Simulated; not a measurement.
HgS:
```
HgS
1.0
    4.20079     0.00000     0.00000
   -2.10039     3.63799     0.00000
    0.00000     0.00000     9.57356
Hg S
3 3
Direct
  0.73281   0.00000   0.66667
  0.00000   0.73281   0.33333
  0.26719   0.26719   0.00000
  0.48366   0.00000   0.16667
  0.00000   0.48366   0.83333
  0.51634   0.51634   0.50000
```

Relaxed with r²SCAN+D4. Special points in fractions of this cell's reciprocal vectors: Γ (0.000, 0.000, 0.000); M (0.500, 0.000, 0.000); K (0.333, 0.333, 0.000); A (0.000, 0.000, 0.500); L (0.500, 0.000, 0.500); H (0.333, 0.333, 0.500).

Problem. List the band energies nearest the valence-band maximum at these points for r²SCAN+D4 (plane waves, PAW).

Solution. In eV from the valence-band maximum; about four levels below and three above (degenerate sets whole), none deeper than 8.9 eV; points with the same levels are listed once.

```tsv
k	below	above
Γ	-1.36 -0.32 -0.04 -0.04	1.78 3.76 3.76
M	-1.95 -1.05 -0.70 -0.60	2.13 3.40 3.46
K	-2.56 -2.56 -1.22 -0.77 -0.77	2.95 3.10 3.10
A	-1.25 -1.25 -0.12 -0.04 -0.04	2.70 2.70 3.48
L	-1.71 -1.70 -0.66 -0.63	2.44 3.02 3.55
H	-2.03 -1.82 -1.82 -0.56	3.04 3.76 3.76
```

Space group P3_221. The cell was relaxed with r²SCAN+D4 under the symmetry of its start; of distortions, only those at the zone centre were tested. Spin–orbit coupling is left out wherever it is not named.

Potentials: the later of the program's two PAW sets.
